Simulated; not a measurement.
TaC (zinc blende, F-43m) at seven volumes, PBEsol in a plane-wave PAW code, scaled uniformly. One row is withheld.

| V (Å³/atom) | P (GPa) |
|---|---|
| 12.506 | 26.99 |
| 12.918 | 16.61 |
| 13.331 | 7.68 |
| 13.743 | 0.00 |
| 14.155 | ? |
| 14.568 | -12.31 |
| 14.980 | -17.21 |

Fit the shown pressures and predict the withheld one.

P = (3/2)B₀(x^(7/2) − x^(5/2))[1 + (3/4)(B′ − 4)(x − 1)] with x = (V₀/V)^(2/3). Least squares on the six rows gives V₀ = 13.743 Å³/atom, B₀ = 237 GPa, B′ = 3.98. At V = 14.155, x = 0.9805 and P = -6.60 GPa. The run itself gave -6.62 GPa.

The start of the workflow was typed in or built on a structure type; neither database checked (COD, Materials Project) lists it. It is not the phase usual at ambient conditions (space group No. 225). The cell was relaxed with PBEsol under the symmetry of its start; of distortions, only those at the zone centre were tested. The run is not spin-polarised. Spin–orbit coupling is left out wherever it is not named.

Potentials: the earlier of the program's two PAW sets. The files were generated under PBE; for other functionals the program regenerates the frozen cores, and for LDA and PBEsol the local potential too.
